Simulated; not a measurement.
Given:

TePb:
```cif
data_Pb4Te4
_chemical_formula_sum 'Te4 Pb4'
_space_group_name_H-M_alt 'Fm-3m'
_space_group_IT_number 225
_space_group_name_Hall '-F 4 2 3'
_cell_length_a 6.53453
_cell_length_b 6.53453
_cell_length_c 6.53453
_cell_angle_alpha 90.000
_cell_angle_beta 90.000
_cell_angle_gamma 90.000
loop_
_atom_site_label
_atom_site_type_symbol
_atom_site_symmetry_multiplicity
_atom_site_Wyckoff_symbol
_atom_site_fract_x
_atom_site_fract_y
_atom_site_fract_z
_atom_site_occupancy
Te1 Te 4 a 0.00000 0.00000 0.00000 1
Pb1 Pb 4 b 0.50000 0.50000 0.50000 1
```
(The calculation used a cell of 2 atoms; values per cell refer to that cell.)

This is the r²SCAN-relaxed structure.

Q: All from plane-wave PAW r²SCAN, unless another level is named. Predict the Bader charges.

A: Te -0.78, Pb +0.78 e.

The cell was relaxed with r²SCAN under the symmetry of its start. Scalar-relativistic: spin–orbit coupling is off unless named, which matters more the heavier the elements.

Potentials: the later of the program's two PAW sets.
